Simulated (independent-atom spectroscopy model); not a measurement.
Model calculation of the angle-resolved photoelectron peak ratio of a uniform film on a substrate, with effective attenuation lengths from TPP-2M inelastic mean free paths (nominal band gaps) corrected for elastic scattering by the single-scattering albedo, Dirac-Hartree-Slater cross sections, magic-angle geometry in the dipole approximation. Angles are from the surface normal. Film CeO₂ (6.41 g/cm³) on InP (4.81 g/cm³), photon energy 1253.6 eV, peaks Ce 3d5/2 (film) and In 3d5/2 (substrate).

Attenuation lengths: 0.705 nm for the film peak in the film, 1.26 nm for the substrate peak in the film and 1.61 nm in the substrate.

Question: The model is R = R∞·[1 − exp(−d/(L_f cos θ))]/exp(−d/(L_s cos θ)), with L_f and L_s the lengths of the film and substrate peaks in the film, and R∞ = 1.076 the ratio of the two bulk signals. How thick is the film?

```
emission angle (°)  film/substrate ratio
                 0                  6.39
                10                  6.58
                20                  7.23
                30                  8.60
                40                  11.4
                45                  14.0
                50                  18.2
                55                  25.6
```

Answer: d = 2.3 nm. At normal emission 1 − exp(−d/L_f) = 0.962 and exp(−d/L_s) = 0.162, which gives R ≈ 6.39.
